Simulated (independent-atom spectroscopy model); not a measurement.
# Ba₃Nd₃Co₆O₁₆: electron backscattering and penetration

Material: Ba₃Nd₃Co₆O₁₆, density 6.587 g/cm³ (from a DFT-relaxed cell). Monte Carlo simulation with 6000 electron tracks, free-atom Dirac elastic cross sections and the Joy-Luo stopping power; no straggling, secondaries or channelling.

Input settings:

```yaml
task: "sem"
elements: ["Ba", "Nd", "Co", "O"]
counts: [3, 3, 6, 16]
density: 6.587   # g/cm^3
beam_energy: [2, 7, 15]   # keV
tilt: 30   # deg
```

Beam tilt 30° from the normal.

```
beam (keV)  backscatter coefficient  mean exit energy / beam energy  depth holding 99 % of tracks (nm)  median deposition depth (nm)  radius holding 90 % of exits (nm)
         2                     0.35                            0.70                                 39                            11                                 21
         7                     0.36                            0.72                                260                            75                                140
        15                     0.38                            0.72                                870                           250                                500
```

Run: 0.71 s of CPU time on 1 thread of Intel(R) Xeon(R) Processor @ 2.60GHz (shared host), peak memory 0.87 GiB.
